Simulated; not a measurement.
TiS2:
```cif
data_S2Ti
_chemical_formula_sum 'Ti1 S2'
_space_group_name_H-M_alt 'P 1'
_space_group_IT_number 1
_cell_length_a 3.42638
_cell_length_b 3.42638
_cell_length_c 5.96357
_cell_angle_alpha 90.000
_cell_angle_beta 90.000
_cell_angle_gamma 120.000
loop_
_space_group_symop_operation_xyz
  'x, y, z'
loop_
_atom_site_label
_atom_site_type_symbol
_atom_site_fract_x
_atom_site_fract_y
_atom_site_fract_z
_atom_site_occupancy
Ti1 Ti 0.00000 0.00000 0.00000 1
S1 S 0.33333 0.66667 0.23490 1
S2 S 0.66667 0.33333 0.76510 1
```

Relaxed with DFT-r²SCAN with PAW potentials. Indices refer to the conventional cell of P-3m1, a = 3.4264 Å, b = 3.4264 Å, c = 5.9636 Å, α = 90.00°, β = 90.00°, γ = 120.00°.

### Question
Simulate the powder diffraction pattern (Cu Kα, λ = 1.54184 Å; lines above 1 %) up to 2θ = 90°.

### Answer
Simulated powder pattern, Cu Kα, λ = 1.54184 Å (kinematic, ideal powder, no thermal factors, no anomalous dispersion; the 30 strongest lines at most, above 1 %, up to 2θ = 90°):

```json
[
 {"2θ (°)": "14.85", "d (Å)": "5.964", "I/Imax (%)": "77", "hkl": "(0001)"},
 {"2θ (°)": "29.97", "d (Å)": "2.982", "I/Imax (%)": "1.5", "hkl": "(0002)"},
 {"2θ (°)": "30.12", "d (Å)": "2.967", "I/Imax (%)": "2.6", "hkl": "(1 0 -1 0)"},
 {"2θ (°)": "33.74", "d (Å)": "2.657", "I/Imax (%)": "100", "hkl": "(0 1 -1 1)+(1 0 -1 1)"},
 {"2θ (°)": "43.00", "d (Å)": "2.103", "I/Imax (%)": "59", "hkl": "(0 1 -1 2)+(1 0 -1 2)"},
 {"2θ (°)": "45.64", "d (Å)": "1.988", "I/Imax (%)": "1.1", "hkl": "(0003)"},
 {"2θ (°)": "53.49", "d (Å)": "1.713", "I/Imax (%)": "29", "hkl": "(1 1 -2 0)"},
 {"2θ (°)": "55.65", "d (Å)": "1.652", "I/Imax (%)": "24", "hkl": "(1 0 -1 3)+(0 1 -1 3)"},
 {"2θ (°)": "55.83", "d (Å)": "1.647", "I/Imax (%)": "11", "hkl": "(1 1 -2 1)"},
 {"2θ (°)": "62.27", "d (Å)": "1.491", "I/Imax (%)": "5.4", "hkl": "(0004)"},
 {"2θ (°)": "64.75", "d (Å)": "1.440", "I/Imax (%)": "13", "hkl": "(2 0 -2 1)+(0 2 -2 1)"},
 {"2θ (°)": "70.72", "d (Å)": "1.332", "I/Imax (%)": "1.3", "hkl": "(1 0 -1 4)+(0 1 -1 4)"},
 {"2θ (°)": "70.95", "d (Å)": "1.328", "I/Imax (%)": "12", "hkl": "(2 0 -2 2)+(0 2 -2 2)"},
 {"2θ (°)": "72.89", "d (Å)": "1.298", "I/Imax (%)": "1.3", "hkl": "(1 1 -2 3)"},
 {"2θ (°)": "80.54", "d (Å)": "1.193", "I/Imax (%)": "1.3", "hkl": "(0005)"},
 {"2θ (°)": "80.84", "d (Å)": "1.189", "I/Imax (%)": "7.9", "hkl": "(0 2 -2 3)"},
 {"2θ (°)": "86.55", "d (Å)": "1.125", "I/Imax (%)": "13", "hkl": "(1 1 -2 4)"},
 {"2θ (°)": "88.31", "d (Å)": "1.107", "I/Imax (%)": "3.8", "hkl": "(0 1 -1 5)+(1 0 -1 5)"},
 {"2θ (°)": "88.76", "d (Å)": "1.102", "I/Imax (%)": "11", "hkl": "(1 2 -3 1)+(2 1 -3 1)"}
]
```

The r²SCAN relaxation kept the symmetry of its start. No spin polarisation was allowed. A crystal of weakly bound layers computed without a dispersion correction: the cell and the soft elastic constants depend strongly on that.

Potentials: the later of the program's two PAW sets.
